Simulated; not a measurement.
Input:

Input:
```yaml
crystal:
  lattice:
    - [-2.2120535664, 2.2120535664, 2.2120535664]
    - [2.2120535664, -2.2120535664, 2.2120535664]
    - [2.2120535664, 2.2120535664, -2.2120535664]
  atoms:
    - { symbol: Ca, position: [0.0, 0.0, 0.0] }
kpoints:
  mp_grid: { grid: [13, 13, 13] }
hamiltonian:
  xc: r2scan
  pseudopotentials: { paw: { folder: ./paw }, kind: paw }
scf:
  occupations: { method: gaussian, width: 0.1 }
relax:
  f_tol: 0.002
  max_steps: 60
  cell: { stress_tol: 0.004 }
output: { eigenvalues: true }
```

Output (shortened):

```
Pseudopotential: Ca, paw, valence charge 10
Functional definition: r2SCAN
Crystal: 1 atoms, lattice volume = 43.296 Å³
Basis set: ecut = 500 eV, 1061 PW (Γ), exchange–correlation on 120×120×120 points (64 copies of the dense FFT grid, shifted against one another)
Bands: 9, of which v1, the nominal top of the filled ones, is band 5 counted from 1 (4 counted from 0)
Symmetry: 48 space group operations
Space group: Im-3m (ITA 229), of the structure as read, at distance tolerance 3.5e-5 Å
k-points: 84 of 2197
iter 1 solved again at ethr=1.68e-4 eV; its pass at ethr=3.10e-3 eV (dr2=1.68e-2 eV) is discarded
SCF iter   1: F=—  HF=-1821.597969 eV  |F-HF|=—  |Δ(HF+E_count)|=         —  Δρ=8.01e-3  dr2=1.66e-2  dr2_τ=1.10e-3  ethr=1.68e-4  ⟨swp⟩=1.0  Hψ=7545  notcnv=0
preconditioner: auto → Kerker (q_TF=auto, 2.137 Å⁻¹)
SCF iter   2: F=—  HF=-1821.648856 eV  |F-HF|=—  |Δ(HF+E_count)|=   5.09e-2  Δρ=5.38e-3  dr2=9.51e-3  dr2_τ=7.74e-4  ethr=1.66e-4  ⟨swp⟩=2.6  Hψ=1447  notcnv=0
SCF iter   3: F=—  HF=-1821.661483 eV  |F-HF|=—  |Δ(HF+E_count)|=   1.26e-2  Δρ=1.02e-3  dr2=4.29e-4  dr2_τ=5.99e-5  ethr=9.51e-5  ⟨swp⟩=2.9  Hψ=1400  notcnv=0
SCF iter   4: F=—  HF=-1821.661721 eV  |F-HF|=—  |Δ(HF+E_count)|=   2.38e-4  Δρ=2.77e-4  dr2=5.26e-5  dr2_τ=1.23e-6  ethr=4.29e-6  ⟨swp⟩=2.9  Hψ=1186  notcnv=0
SCF iter   5: F=—  HF=-1821.661720 eV  |F-HF|=—  |Δ(HF+E_count)|=   1.17e-6  Δρ=4.48e-5  dr2=1.20e-6  dr2_τ=8.02e-8  ethr=5.26e-7  ⟨swp⟩=1.8  Hψ=922  notcnv=0
SCF iter   6: F=-1821.661720 eV  HF=-1821.661720 eV  |F-HF|=1.26e-9  |Δ(HF+E_count)|=   2.22e-7  Δρ=4.92e-6  dr2=1.36e-8  dr2_τ=1.22e-9  ethr=1.00e-9  ⟨swp⟩=3.0  Hψ=3037  notcnv=0
SCF 1 converged in 6 iterations: F = -1821.661720 eV  dr2 = 1.36e-8
relax step   1: F+E_penalty+E_count = -1821.66172028 eV  Δ(F+E_penalty+E_count) = +0.000e0 eV  max|allowed force component| = 0.000e0 eV/Å  Δτ_max = 0.0000 Å  P = +0.011 GPa  Ω = 43.296 Å³  (6 SCF iters, dr2 threshold 1.00e-7 eV, accepted)
Crystal: 1 atoms, lattice volume = 43.308 Å³
iter 1 solved again at ethr=3.65e-10 eV; its pass at ethr=3.10e-3 eV (dr2=3.65e-8 eV) is discarded
SCF iter   1: F=—  HF=-1821.661719 eV  |F-HF|=—  |Δ(HF+E_count)|=         —  Δρ=8.71e-6  dr2=3.42e-8  dr2_τ=3.92e-7  ethr=3.65e-10  ⟨swp⟩=2.0  Hψ=6238  notcnv=0
preconditioner: auto → Kerker (q_TF=auto, 2.137 Å⁻¹)
SCF iter   2: F=—  HF=-1821.661720 eV  |F-HF|=—  |Δ(HF+E_count)|=   9.51e-7  Δρ=5.07e-6  dr2=1.84e-8  dr2_τ=1.05e-9  ethr=3.42e-10  ⟨swp⟩=2.0  Hψ=1197  notcnv=0
SCF iter   3: F=—  HF=-1821.661720 eV  |F-HF|=—  |Δ(HF+E_count)|=  8.35e-10  Δρ=2.68e-6  dr2=2.10e-9  dr2_τ=7.71e-10  ethr=1.84e-10  ⟨swp⟩=2.1  Hψ=1118  notcnv=0
SCF iter   4: F=—  HF=-1821.661720 eV  |F-HF|=—  |Δ(HF+E_count)|=   1.08e-9  Δρ=1.51e-6  dr2=7.00e-10  dr2_τ=1.88e-10  ethr=2.10e-11  ⟨swp⟩=2.9  Hψ=1184  notcnv=0
SCF iter   5: F=-1821.661720 eV  HF=-1821.661720 eV  |F-HF|=4.71e-11  |Δ(HF+E_count)|=  3.22e-10  Δρ=5.19e-7  dr2=7.72e-11  dr2_τ=2.40e-11  ethr=2.94e-12  ⟨swp⟩=4.0  Hψ=2291  notcnv=0
SCF 2 converged in 5 iterations: F = -1821.661720 eV  dr2 = 7.72e-11
relax step   2: F+E_penalty+E_count = -1821.66171977 eV  Δ(F+E_penalty+E_count) = +5.119e-7 eV  max|allowed force component| = 0.000e0 eV/Å  Δτ_max = 0.0000 Å  P = +0.006 GPa  Ω = 43.308 Å³  energy of the carried Pulay correction = -1.131e-6 eV  (5 SCF iters, …
Crystal: 1 atoms, lattice volume = 43.322 Å³
iter 1 solved again at ethr=1.11e-10 eV; its pass at ethr=3.10e-3 eV (dr2=1.11e-8 eV) is discarded
SCF iter   1: F=—  HF=-1821.661717 eV  |F-HF|=—  |Δ(HF+E_count)|=         —  Δρ=5.95e-6  dr2=9.81e-9  dr2_τ=5.64e-7  ethr=1.11e-10  ⟨swp⟩=2.1  Hψ=6274  notcnv=0
preconditioner: auto → Kerker (q_TF=auto, 2.137 Å⁻¹)
SCF iter   2: F=—  HF=-1821.661719 eV  |F-HF|=—  |Δ(HF+E_count)|=   1.38e-6  Δρ=2.64e-6  dr2=5.04e-9  dr2_τ=7.30e-10  ethr=9.81e-11  ⟨swp⟩=2.1  Hψ=1208  notcnv=0
SCF iter   3: F=—  HF=-1821.661719 eV  |F-HF|=—  |Δ(HF+E_count)|=  2.12e-10  Δρ=1.64e-6  dr2=1.83e-9  dr2_τ=4.70e-11  ethr=5.04e-11  ⟨swp⟩=2.1  Hψ=1052  notcnv=0
SCF iter   4: F=—  HF=-1821.661719 eV  |F-HF|=—  |Δ(HF+E_count)|=  9.21e-11  Δρ=6.11e-7  dr2=1.01e-10  dr2_τ=2.95e-11  ethr=1.83e-11  ⟨swp⟩=2.1  Hψ=1122  notcnv=0
SCF iter   5: F=-1821.661719 eV  HF=-1821.661719 eV  |F-HF|=6.14e-12  |Δ(HF+E_count)|=  5.34e-11  Δρ=3.08e-7  dr2=2.73e-11  dr2_τ=7.04e-12  ethr=1.00e-12  ⟨swp⟩=3.8  Hψ=2024  notcnv=0
SCF 3 converged in 5 iterations: F = -1821.661719 eV  dr2 = 2.73e-11
relax step   3: F+E_penalty+E_count = -1821.66171868 eV  Δ(F+E_penalty+E_count) = +1.095e-6 eV  max|allowed force component| = 0.000e0 eV/Å  Δτ_max = 0.0000 Å  P = +0.000 GPa  Ω = 43.322 Å³  energy of the carried Pulay correction = -2.494e-6 eV  (5 SCF iters, …
Crystal: 1 atoms, lattice volume = 43.322 Å³
iter 1 solved again at ethr=1.91e-8 eV; its pass at ethr=3.10e-3 eV (dr2=1.91e-6 eV) is discarded
SCF iter   1: F=—  HF=-1821.661723 eV  |F-HF|=—  |Δ(HF+E_count)|=         —  Δρ=1.10e-6  dr2=5.50e-11  dr2_τ=1.90e-10  ethr=1.91e-8  ⟨swp⟩=3.0  Hψ=8677  notcnv=0
preconditioner: auto → Kerker (q_TF=auto, 2.137 Å⁻¹)
SCF iter   2: F=—  HF=-1821.661722 eV  |F-HF|=—  |Δ(HF+E_count)|=   7.51e-7  Δρ=5.02e-7  dr2=1.17e-11  dr2_τ=2.71e-11  ethr=5.50e-13 (applied; sched 1.00e-12)  ⟨swp⟩=2.9  Hψ=1387  notcnv=0
SCF iter   3: F=—  HF=-1821.661722 eV  |F-HF|=—  |Δ(HF+E_count)|=  4.66e-11  Δρ=6.93e-8  dr2=3.88e-13  dr2_τ=3.25e-13  ethr=1.17e-13 (applied; sched 1.00e-12)  ⟨swp⟩=2.0  Hψ=1176  notcnv=0
SCF iter   4: F=-1821.661722 eV  HF=-1821.661722 eV  |F-HF|=0.00e0  |Δ(HF+E_count)|=  4.55e-13  Δρ=1.73e-8  dr2=7.06e-14  dr2_τ=8.94e-15  ethr=1.00e-12  ⟨swp⟩=4.6  Hψ=2977  notcnv=0
SCF 4 converged in 4 iterations: F = -1821.661722 eV  dr2 = 7.06e-14
relax step   4: F+E_penalty+E_count = -1821.66172232 eV  Δ(F+E_penalty+E_count) = -3.644e-6 eV  max|allowed force component| = 0.000e0 eV/Å  Δτ_max = 0.0000 Å  P = +0.000 GPa  Ω = 43.322 Å³  stress off target by 1.20e-4 GPa  SCF on the basis re-selected at …
basis re-selected at this cell: Δ(F+E_penalty+E_count) = -3.644e-6 eV, ΔP = +0.000 GPa vs the last step
SCF converged after 4 iterations
Stability not checked: this state was not tested for a lower state beside it, because too few of the mixer's solves of this state at the end of the SCF gave a …
Free energy (F): -1821.661722 eV
Harris-Foulkes:  -1821.661722 eV  (|F-HF|=0.00e0)
Internal energy: -1821.654882 eV  (E = F + TS)
E sigma→0 (E₀):  -1821.658302 eV
Entropy (-TS):   -0.006841 eV (-6.841 meV/atom)
Fermi energy:    4.862589 eV
--- Per-component energies (eV) ---
  E_band       = -186.135450
  E_kinetic    = 250.874041
  E_local      = -856.883805  (includes V_loc(G=0)·N_el)
  E_nonlocal   = 89.805381
  E_hartree    = 283.058378
  E_xc         = -124.741939
  E_vxc        = -176.421339  (∫ρ·V_xc dr)
  E_paw        = -871.413883  (= ΣΔE_a)
  E_vpaw       = -70.261837  (= ΣTr[D̂ρ^β])
  E_aug_tail   = -0.000004  (compensation charges beyond the density's cutoff)
  E_vtau       = 10.635353  (kinetic-family band-sum trace: ∫τ·v_τ [+ j·A + Jᵃ·Aᵃ] dr)
  E_ewald      = -592.132386
  E_core_change = -0.220666  (= ΣΔE_core)
  E_smearing   = -0.006841  (= −TS)
  E_closure    =  0.000000  (closes the sum)
  Σ components = -1821.661722   (vs F -1821.661722, Δ=0.00e0)
  [band-id]    e_kinetic+e_local+e_nonlocal+2·e_hartree+e_vxc+e_vpaw+e_augmentation_tail+e_vtau = -186.135452   (vs E_band -186.135450, Δ=-2.80e-6)
--- Forces (eV/Å), atoms counted from 1 ---
  atom   1  Ca     0.00000000     0.00000000     0.00000000
  max |Σ_I F_I| component: 0.0 eV/Å
--- Stress (GPa, compression-positive) ---
        0.000120       0.000000       0.000000
        0.000000       0.000120       0.000000
        0.000000       0.000000       0.000120
  P = ⅓ Tr σ = 0.0001 GPa (0.001 kbar)
--- Band table (eV; the first three rows and the last of 84) ---
  k-point 0: bands = ["-39.0644", "-19.0842", "-19.0842", "-19.0842", "0.5688", "7.4711", "7.4711", "7.4711", "8.5367"]
  k-point 1: bands = ["-39.0637", "-19.0920", "-19.0868", "-19.0842", "0.6795", "7.3993", "7.4233", "7.5527", "8.4527"]
  k-point 2: bands = ["-39.0615", "-19.1136", "-19.0939", "-19.0842", "1.0058", "7.2054", "7.2111", "7.7921", "8.3323"]
  k-point 83: bands = ["-39.0405", "-19.1799", "-19.1786", "-19.1786", "4.9791", "5.0515", "8.6155", "8.6155", "8.7752"]
--- Relaxed structure (3 steps of the walk, 3 accepted, 1 SCFs on fresh bases) ---
  F+E_penalty+E_count = -1821.66172232 eV   max|allowed force component| = 0.000e0 eV/Å   (the final SCF, on the basis selected at the relaxed cell)
  cell:  # Å, volume = 43.3220 Å³
    - [-2.2124981126574403, 2.2124981126574403, 2.2124981126574403]
    - [2.2124981126574403, -2.2124981126574403, 2.2124981126574403]
    - [2.2124981126574403, 2.2124981126574403, -2.2124981126574403]
  atoms:
    - { symbol: Ca, position: [0.0, 0.0, 0.0] }
```

Cost: roughly 26 core-seconds on shared cores.

This is a known high-temperature phase of the composition, computed here at zero pressure and temperature. The r²SCAN relaxation kept the symmetry of its start; its stability against distortions is not shown here.

Potentials: the earlier of the program's two PAW sets. The files were generated under PBE; for other functionals the program regenerates the frozen cores, and for LDA and PBEsol the local potential too.

The program is a plane-wave DFT code.
